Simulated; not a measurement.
In the unnamed program at the PBEsol level (PAW), GaAs in the tetragonal phase (P4_2/mnm; Ga on 4g, As on 4f) relaxes to a = 6.916 Å, c = 4.004 Å. Against the elements it lies at -0.24 eV/atom, with no fitted shifts.

It is gapped at this level: 0.48 eV (smallest direct gap 0.49 eV). The valence maximum lies on the M–Γ line, 91 % of the way from M and the conduction minimum at Γ. The screened hybrid HSE06 puts the gap at 1.35 eV. Gap from PBEsol with spin–orbit coupling: 0.38 eV. The electron mass is 0.032 mₑ (isotropic). The hole mass is 0.13, 0.92, 0.92 mₑ (principal values).

An equation-of-state fit gives a bulk modulus of 62.4 GPa. The relaxed-ion elastic constants in GPa are C11 = 82.2, C12 = 57.6, C13 = 37.4, C33 = 134, C44 = 32.4, C66 = 28.1. The elastic constants imply a Debye temperature near 269 K. Without the LO–TO term the highest mode at Γ lies at 280 cm⁻¹.

The start of the workflow was typed in or built on a structure type; neither database checked (COD, Materials Project) lists it. It is not the phase usual at ambient conditions (space group No. 216). Symmetry was held in the PBEsol relaxation; whether a distortion lowers the energy is not shown. The volume moved by 16 % from the start of the relaxation. The references are the lowest solids computed at this level, not always the standard phases. Scalar-relativistic: spin–orbit coupling is off unless named, which matters more the heavier the elements.

Potentials: the earlier of the program's two PAW sets. The files were generated under PBE; for other functionals the program regenerates the frozen cores, and for LDA and PBEsol the local potential too.
